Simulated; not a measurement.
SiS2 (SiS2 type, space group Ibam)

```yaml
crystal:
  lattice:
    - [-3.00985, 4.69651, 2.77260]
    - [3.00985, -4.69651, 2.77260]
    - [3.00985, 4.69651, -2.77260]
  atoms:
    - { symbol: S, position: [0.87942, 0.80545, 0.68487] }
    - { symbol: S, position: [0.37942, 0.69455, 0.07397] }
    - { symbol: S, position: [0.62058, 0.30545, 0.92603] }
    - { symbol: S, position: [0.12058, 0.19455, 0.31513] }
    - { symbol: Si, position: [0.75000, 0.75000, 0.00000] }
    - { symbol: Si, position: [0.25000, 0.25000, 0.00000] }
```

In each cell atom 4 (S, nearest neighbour Si at 2.139 Å; its periodic images, 5.5 Å or more away, move with it) moves by s·(0.577, 0.577, 0.577) (along Cartesian [111]), the rest being held.

Level of theory: PBEsol (plane waves to 420 eV, PAW, scalar-relativistic). k mesh 7×7×7 (Γ-centred), Fermi-Dirac smearing 0.05 eV. E stands for the smeared free energy. Left out: 1 of 11 points, with atoms too close for the PAW data. SiS2 was relaxed with its symmetry unable to fall. ΔE is measured from the undisplaced structure.

The scan covers s from -0.512 to 0.640 Å in 10 points.

Q: Is the energy the same for displacements of ±0.512 Å, and if not, which side lies higher?

A: Not even: the negative side lies higher at ±0.512 Å. With its periodic images moving along, the atom's site symmetry in this cell is m.

Q: What is the energy change at s = 0.640 Å?

A: 1734 meV/cell.

Q: What is the force constant k = d²E/ds² of this move at s = 0?

A: 16.3 eV/Å².

(For displaced atoms, the force is minus the slope of the energy, and its curvature is a force constant, which sets phonon frequencies.)
